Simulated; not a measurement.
Input file for the program:

Input:
```yaml
crystal:
  lattice:
    - [2.134861419, 1.232562815, 7.9489828478]
    - [-2.134861419, 1.232562815, 7.9489828478]
    - [0.0, -2.4651256299, 7.9489828478]
  atoms:
    - { symbol: Rb, position: [0.0, 0.0, 0.0] }
    - { symbol: Gd, position: [0.5, 0.5, 0.5] }
    - { symbol: Se, position: [0.7675202023, 0.7675202023, 0.7675202023] }
    - { symbol: Se, position: [0.2324797977, 0.2324797977, 0.2324797977] }
kpoints:
  mp_grid: { grid: [7, 7, 7] }
hamiltonian:
  xc: r2scan
  pseudopotentials: { kind: paw }
magnetization: { spin_polarized: true }
scf:
  occupations: { method: gaussian, width: 0.02 }
output:
  optics: { e_range: [0.0, 15.0], de: 0.05, sigma: 0.1, bands: { spectra_wanted_up_to: 12 eV } }
```

Output (shortened):

```
basis.fft_grid_basis auto: the FFT boxes are laid along the combinations [[1, 0, -1], [0, 1, -1], [0, 0, 1]] of the cell's own vectors, 4.270, 4.270 and 8.322 …
output.optics: the spectra are integrated over the Brillouin zone by k·p interpolation around the k-points, where levels, occupations, output.optics.sigma and …
Pseudopotential: Rb, paw, valence charge 9
Pseudopotential: Gd, paw, valence charge 18
Pseudopotential: Se, paw, valence charge 16
Functional definition: r2SCAN
Crystal: 4 atoms, lattice volume = 125.499 Å³
Basis set: ecut = 500 eV, 3173 PW (Γ), FFT grids on a1−a3, a2−a3, a3, exchange–correlation on 128×128×256 points (64 copies of the dense FFT grid, shifted against one another)
Bands: 40, of which v1, the nominal top of the filled ones, is band 30 counted from 1 (29 counted from 0)
Symmetry: 12 space group operations
Space group: R-3m (ITA 166), of the structure as read, at distance tolerance 5.0e-5 Å
k-points: 44 of 343
SCF iter   1: F=—  HF=-23589.126194 eV  |F-HF|=—  |Δ(HF+E_count)|=         —  Δρ=3.44e-2 (↑3.44e-2 ↓2.48e-2)  dr2=7.09e0  dr2_τ=5.25e-2  dr2_m=1.29e-1  M=6.942 μB ∫|m|=7.005 μB  β_m=1.00  ethr=3.10e-3  ⟨swp⟩=6.7  Hψ=13725  notcnv=0
Mixer restart at iter 1: flushing history
preconditioner: auto → Resta (q_TF=auto, 2.406 Å⁻¹)
spin=Collinear: Resta preconditioning applied to the charge; magnetization (m = ρ↑ − ρ↓) channel mixes plain (no charge-response kernel on spin).
SCF iter   2: F=—  HF=-23587.483744 eV  |F-HF|=—  |Δ(HF+E_count)|=    1.64e0  Δρ=1.64e-2 (↑1.64e-2 ↓1.55e-2)  dr2=1.75e0  dr2_τ=8.02e-3  dr2_m=1.45e-2  M=7.000 μB ∫|m|=7.024 μB  β_m=1.00  ethr=3.10e-3  ⟨swp⟩=4.3  Hψ=7346  notcnv=0  defer=481  κ⁻¹=1.0e0(r=1)
SCF iter   3: F=—  HF=-23587.343925 eV  |F-HF|=—  |Δ(HF+E_count)|=   1.40e-1  Δρ=9.01e-3 (↑8.43e-3 ↓9.01e-3)  dr2=3.61e-1  dr2_τ=1.50e-3  dr2_m=8.20e-4  M=7.000 μB ∫|m|=7.032 μB  β_m=1.00  ethr=2.97e-3  ⟨swp⟩=2.9  Hψ=5167  notcnv=0  defer=320  κ⁻¹=3.0e-2(r=2)
SCF iter   4: F=—  HF=-23587.999381 eV  |F-HF|=—  |Δ(HF+E_count)|=   6.55e-1  Δρ=6.23e-3 (↑4.53e-3 ↓6.23e-3)  dr2=1.53e-1  dr2_τ=3.10e-4  dr2_m=2.63e-3  M=7.000 μB ∫|m|=7.069 μB  β_m=1.00  ethr=6.11e-4  ⟨swp⟩=2.7  Hψ=5673  notcnv=0  defer=320  κ⁻¹=7.6e-3(r=3)
SCF iter   5: F=—  HF=-23588.430985 eV  |F-HF|=—  |Δ(HF+E_count)|=         —  Δρ=3.14e-3 (↑2.52e-3 ↓3.14e-3)  dr2=5.73e-2  dr2_τ=2.73e-4  dr2_m=5.93e-4  M=7.000 μB ∫|m|=7.137 μB  β_m=1.00  ethr=2.59e-4  ⟨swp⟩=3.1  Hψ=5988  notcnv=0  defer=320
Mixer restart at iter 5: flushing history
SCF iter   6: F=—  HF=-23588.455681 eV  |F-HF|=—  |Δ(HF+E_count)|=   2.47e-2  Δρ=2.56e-3 (↑2.26e-3 ↓2.56e-3)  dr2=4.33e-2  dr2_τ=8.44e-5  dr2_m=5.47e-5  M=7.000 μB ∫|m|=7.149 μB  β_m=1.00  ethr=9.72e-5  ⟨swp⟩=2.1  Hψ=4494  notcnv=0  defer=319  κ⁻¹=1.0e0(r=1)
SCF iter   7: F=—  HF=-23588.492579 eV  |F-HF|=—  |Δ(HF+E_count)|=   3.69e-2  Δρ=8.27e-4 (↑8.27e-4 ↓7.23e-4)  dr2=2.47e-3  dr2_τ=1.08e-4  dr2_m=5.07e-5  M=7.000 μB ∫|m|=7.188 μB  β_m=1.00  ethr=7.34e-5  ⟨swp⟩=3.4  Hψ=6524  notcnv=0  defer=319  κ⁻¹=2.2e-2(r=2)
SCF iter   8: F=—  HF=-23588.493101 eV  |F-HF|=—  |Δ(HF+E_count)|=   5.21e-4  Δρ=4.62e-4 (↑4.51e-4 ↓4.62e-4)  dr2=8.75e-4  dr2_τ=9.42e-6  dr2_m=3.82e-6  M=7.000 μB ∫|m|=7.190 μB  β_m=1.00  ethr=4.18e-6  ⟨swp⟩=2.1  Hψ=6219  notcnv=0  defer=318  κ⁻¹=2.7e-3(r=3)
SCF iter  22: F=-23588.495988 eV  HF=-23588.495988 eV  |F-HF|=0.00e0  |Δ(HF+E_count)|=    0.00e0  Δρ=1.36e-8 (↑1.36e-8 ↓1.32e-8)  dr2=5.92e-13  dr2_τ=9.43e-15  dr2_m=3.24e-15  M=7.000 μB ∫|m|=7.188 μB  ethr=1.00e-12  ⟨swp⟩=9.2  Hψ=12351  notcnv=0
SCF 1 converged in 22 iterations: F = -23588.495988 eV  dr2 = 5.92e-13
NSCF: frozen V_eff on 44 k-points
Optics k sum: 0 of 44 k-points
Optics k sum: 3 of 44 k-points
Optics k sum: 5 of 44 k-points
Optics k sum: 7 of 44 k-points
Optics k sum: 9 of 44 k-points
Optics k sum: 11 of 44 k-points
Optics k sum: 14 of 44 k-points
Optics k sum: 16 of 44 k-points
Optics k sum: 18 of 44 k-points
Optics k sum: 20 of 44 k-points
Optics k sum: 22 of 44 k-points
Optics k sum: 25 of 44 k-points
Optics k sum: 27 of 44 k-points
Optics k sum: 29 of 44 k-points
Optics k sum: 31 of 44 k-points
Optics k sum: 33 of 44 k-points
Optics k sum: 36 of 44 k-points
Optics k sum: 38 of 44 k-points
Optics k sum: 40 of 44 k-points
Optics k sum: 42 of 44 k-points
Optics k sum: 44 of 44 k-points
Optics k sum: 0 of 44 k-points
Optics k sum: 3 of 44 k-points
Optics k sum: 5 of 44 k-points
Optics k sum: 7 of 44 k-points
Optics k sum: 9 of 44 k-points
Optics k sum: 11 of 44 k-points
Optics k sum: 14 of 44 k-points
Optics k sum: 16 of 44 k-points
Optics k sum: 18 of 44 k-points
Optics k sum: 20 of 44 k-points
Optics k sum: 22 of 44 k-points
Optics k sum: 25 of 44 k-points
Optics k sum: 27 of 44 k-points
Optics k sum: 29 of 44 k-points
Optics k sum: 31 of 44 k-points
Optics k sum: 33 of 44 k-points
Optics k sum: 36 of 44 k-points
Optics k sum: 38 of 44 k-points
Optics k sum: 40 of 44 k-points
Optics k sum: 42 of 44 k-points
Optics k sum: 44 of 44 k-points
output.optics treated this state as an insulator …
output.optics: what the bands over the 67 summed would add to eps1, eps2 and the energy-loss function is held between a lower and an upper bound (8 Lanczos …
Stability not checked (another_mixer)
SCF converged after 22 iterations
Magnetization: 7.0000 μB (33.0000 up, 26.0000 down)
Absolute magnetization: 7.1834 μB (∫|ρ↑−ρ↓|, with the PAW one-centre terms)
Spin contamination: 0.0174 ħ² per cell (⟨S²⟩ above its minimum at these occupations)
Per-site moments (μB) at R_I (Å): [(-0.002110059873967914, 1.4206481688291102), (6.993710002753174, 1.2054597861415988), (-0.03464294816233742, 1.2054597861415992), (-0.03464294816233778, 1.2054597861415988)]
Free energy (F): -23588.495988 eV
Harris-Foulkes:  -23588.495988 eV  (|F-HF|=0.00e0)
Internal energy: -23588.495988 eV  (E = F + TS)
E sigma→0 (E₀):  -23588.495988 eV
Fermi energy:    7.913609 eV
--- Per-component energies (eV) ---
  E_band       = -960.696416
  E_kinetic    = 834.854146
  E_local      = -9086.229788  (includes V_loc(G=0)·N_el)
  E_nonlocal   = -734.067199
  E_hartree    = 4178.691307
  E_xc         = -549.768105
  E_vxc        = -648.555005  (∫ρ·V_xc dr)
  E_paw        = -12952.504475  (= ΣΔE_a)
  E_vpaw       = 282.349481  (= ΣTr[D̂ρ^β])
  E_aug_tail   = -0.000415  (compensation charges beyond the density's cutoff)
  E_vtau       = 33.569762  (kinetic-family band-sum trace: ∫τ·v_τ [+ j·A + Jᵃ·Aᵃ] dr)
  E_ewald      = -5276.134317
  E_core_change = -3.337143  (= ΣΔE_core)
  E_smearing   =  0.000000  (= −TS)
  E_closure    = 0.000000  (closes the sum)
  Σ components = -23588.495988   (vs F -23588.495988, Δ=0.00e0)
  [band-id]    e_kinetic+e_local+e_nonlocal+2·e_hartree+e_vxc+e_vpaw+e_augmentation_tail+e_vtau = -960.696403   (vs E_band -960.696416, Δ=1.30e-5)
--- Band table (eV; the first three rows and the last of 88) ---
  k-point 0 ↑: bands = ["-39.7599", "-39.7599", "-39.7599", "-39.7599", "-39.7553", "-39.7552", "-39.7541", "-39.7541", "-39.7539", "-39.7539", "-39.2496", "-20.2588", "-16.0113", "-15.8955", "-15.8955", "-5.2816", "-4.9709", "-3.7118", "-3.7118", "-3.3739", …
  k-point 1 ↑: bands = ["-39.7607", "-39.7599", "-39.7599", "-39.7599", "-39.7553", "-39.7552", "-39.7541", "-39.7541", "-39.7540", "-39.7539", "-39.2479", "-20.2537", "-16.0045", "-15.9222", "-15.9008", "-5.1994", "-4.9375", "-3.7570", "-3.7284", "-3.4314", …
  k-point 2 ↑: bands = ["-39.7624", "-39.7600", "-39.7599", "-39.7598", "-39.7552", "-39.7552", "-39.7541", "-39.7540", "-39.7540", "-39.7539", "-39.2443", "-20.2423", "-15.9922", "-15.9781", "-15.9127", "-5.0321", "-4.8608", "-3.8321", "-3.7653", "-3.5496", …
  k-point 43 ↓: bands = ["-39.7669", "-39.7668", "-39.7668", "-39.7668", "-39.7617", "-39.7617", "-39.7616", "-39.7616", "-39.7615", "-39.7615", "-35.5852", "-20.2557", "-13.4738", "-13.3541", "-13.3186", "-5.3381", "-4.6874", "-3.7347", "-3.7294", "-3.5316", …
```

Cost: very roughly 12 core-minutes on shared cores.

The workflow started from a Materials Project entry (that database holds measured and hypothetical structures alike); the Crystallography Open Database files this formula in space group No. 166, but the cells were not matched. Its standing as an ambient phase is unchecked. The r²SCAN relaxation kept the symmetry of its start; its stability against distortions is not shown here. The run started spin-polarised, from site moments left out of the input above, and ended ferromagnetic. That state is not the lowest found: of 4 collinear orders compared on coarse meshes, two antiferromagnetic ones in doubled cells came out slightly lower (−5897.1244 against −5897.1240 eV/atom). So near a tie was settled in favour of the first order, the ferromagnetic one. Caveat: open 4f shells can settle in a state that is not the lowest. Other orbital occupations within this spin state were not tried. No Hubbard U is applied. Scalar-relativistic: spin–orbit coupling is off unless named, which matters more the heavier the elements.

Potentials: the later of the program's two PAW sets.

The program is a plane-wave DFT code.
